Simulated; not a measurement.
Phonons of a relaxed structure of Be by density-functional perturbation theory (low response-accuracy setting, no LO–TO term) at Γ and zone-boundary points with q components 0 or ½ of the primitive reciprocal vectors. The numbers are results of r2SCAN (plane waves to 500 eV, PAW, scalar-relativistic), not measurements. Γ-centred k-mesh 18×18×10, Fermi–Dirac smearing 0.05 eV. The values are rounded to 5 cm⁻¹; in metals and narrow-gap cells they move by 10 % and more with mesh and smearing.

```
Be
1.0
    2.26369     0.00000     0.00000
   -1.13184     1.96041     0.00000
    0.00000     0.00000     3.56387
Be
2
Direct
  0.33333   0.66667   0.25000
  0.66667   0.33333   0.75000
```

Space group P6₃/mmc (No. 194), hcp (Mg type).

**Question.** Are there soft modes? Where, and how strong?

**Answer.** No instability shows at these points (nothing beyond 15i cm⁻¹, the threshold used here). Other wavevectors were not sampled, so this does not prove stability.

**Question.** Give the phonon wavenumbers.

**Answer.** 
```json
[
 {"q": "Γ", "wavenumbers (cm⁻¹; i marks imaginary)": "0 (×3), 470 (×2), 715"},
 {"q": "M (½, 0, 0)", "wavenumbers (cm⁻¹; i marks imaginary)": "415, 435, 595 (×2), 620, 635"},
 {"q": "A (0, 0, ½)", "wavenumbers (cm⁻¹; i marks imaginary)": "365 (×4), 510 (×2)"},
 {"q": "L (½, 0, ½)", "wavenumbers (cm⁻¹; i marks imaginary)": "505 (×2), 530 (×2), 670 (×2)"}
]
```

No spin polarisation in the result.
